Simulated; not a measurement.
LaTl₂Ge₂: settings compared

The command:

```bash
dft run input.yaml --threads 1 --pin off --max-ram 2560MiB --backend cpu --events-out ev --progress --plain --runs-dir out
```

The input file (plane waves):

```yaml
crystal:
  lattice:
    - [0.0, 4.571335, 0.0]
    - [4.571335, 0.0, 0.0]
    - [2.285667, 2.285667, -5.744637]
  atoms:
    - { symbol: Tl, position: [0.75, 0.25, 0.5] }
    - { symbol: Tl, position: [0.25, 0.75, 0.5] }
    - { symbol: Ge, position: [0.375, 0.375, 0.25] }
    - { symbol: Ge, position: [0.625, 0.625, 0.75] }
    - { symbol: La, position: [0.0, 0.0, 0.0] }
  symmetry: { tolerance: 0.0003 }
kpoints:
  mp_grid: { grid: [4, 4, 4], shift: [0, 0, 0] }
magnetization:
  spin_polarized: false
scf:
  occupations: { method: fermi_dirac }
hamiltonian:
  pseudopotentials: { kind: paw }
  xc: pbe
basis:
  ecutwfc: 420
output:
  forces: true
  stress: true
  eigenvalues: true
```

Origin of the cell: a known structure type with other elements, at an estimated volume, so it need not be a known compound.

The smearing width isn't typed, so it takes its default of 0.1 eV.

Output of this run (shortened):

```
SCF iter   1: F=—  HF=-37727.889523 eV  Δρ=2.11e-3  dr2=7.25e-3
SCF iter   2: F=—  HF=-37727.885528 eV  Δρ=1.17e-3  dr2=1.70e-3
SCF iter   3: F=—  HF=-37727.885628 eV  Δρ=5.18e-4  dr2=3.32e-4
SCF iter   4: F=—  HF=-37727.885586 eV  Δρ=2.00e-4  dr2=7.30e-5
SCF iter   5: F=—  HF=-37727.885526 eV  Δρ=6.60e-5  dr2=9.13e-6
SCF iter   6: F=—  HF=-37727.885526 eV  Δρ=1.45e-5  dr2=3.75e-7
SCF iter   7: F=-37727.885526 eV  HF=-37727.885526 eV  Δρ=4.25e-6  dr2=3.23e-8
SCF 1 converged in 7 iterations: F = -37727.885526 eV  dr2 = 3.23e-8
SCF converged after 7 iterations
Free energy (F): -37727.885526 eV
Harris-Foulkes:  -37727.885526 eV  (|F-HF|=7.89e-9)
Internal energy: -37727.816721 eV  (E = F + TS)
E sigma→0 (E₀):  -37727.851123 eV
Entropy (-TS):   -0.068805 eV (-13.761 meV/atom)
Fermi energy:    12.626785 eV
--- Per-component energies (eV) ---
  E_band       = -172.095891
  E_kinetic    = 1091.234869
  E_local      = -6992.690868  (includes V_loc(G=0)·N_el)
  E_nonlocal   = 1564.503657
  E_hartree    = 2982.102312
  E_xc         = -754.466591
  E_vxc        = -565.075742  (∫ρ·V_xc dr)
  E_paw        = -29785.262018  (= ΣΔE_a)
  E_vpaw       = -1234.269457  (= ΣTr[D̂ρ^β])
  E_aug_tail   = 0.000659  (compensation charges beyond the density's cutoff)
  E_ewald      = -5833.238743
  E_smearing   = -0.068805  (= −TS)
  Σ components = -37727.885526   (vs F -37727.885526, Δ=0.00e0)
--- Forces (eV/Å), atoms counted from 1 ---
  atom   1  Tl    -0.000000    -0.000000     0.000000
  atom   2  Tl     0.000000     0.000000     0.000000
  atom   3  Ge     0.000000     0.000000     2.339351
  atom   4  Ge    -0.000000    -0.000000    -2.339351
  atom   5  La    -0.000000    -0.000000     0.000000
  max |Σ_I F_I| component: 0.0 eV/Å
--- Stress (GPa, compression-positive) ---
       12.387671      -0.000000      -0.000000
       -0.000000      12.387671      -0.000000
       -0.000000      -0.000000       6.328729
  P = ⅓ Tr σ = 10.3680 GPa (103.680 kbar)
```

The same input was run again with these changes:

1. `scf.lower_state_search` default → light
2. `crystal.symmetry` { tolerance: 0.0003 } → { detect: false }
3. `basis.ecutwfc` 420 → "800 eV"
4. `kpoints.mp_grid.grid` [4, 4, 4] → [4, 3, 5]; `scf.max_iter` default → 75

| run | end | SCF iterations | P (GPa) | max force component (eV/Å) | moment (μB) | ΔE(σ→0) (meV/atom) |
| --- | --- | --- | --- | --- | --- | --- |
| base | converged | 7 | 10.37 | 2.339 | – | 0 |
| 1 | converged | 7 | 10.37 | 2.339 | – | 0.00 |
| 2 | converged | 7 | 10.37 | 2.339 | – | 0.00 |
| 3 | converged | 7 | 10.36 | 2.338 | – | -1.33 |
| 4 | converged | 8 | 10.64 | 2.347 | – | 4.80 |

Energies are compared only where functional, datasets, charge and starting cell are the same.

Not properties of the system: run 4 (a mesh that breaks the symmetry).

Caveats of the base run: no moments, though an odd count or open d shells may carry them; no spin-orbit coupling, though heavy elements are present; the k mesh is coarse if the cell is a metal.

Run 4: the k mesh keeps only part of the crystal's symmetry.

Time of the base run: 4.2 s on 1 thread of Arm Neoverse V2, with other jobs on the host, peak memory 0.47 GiB, from the program's own first density.
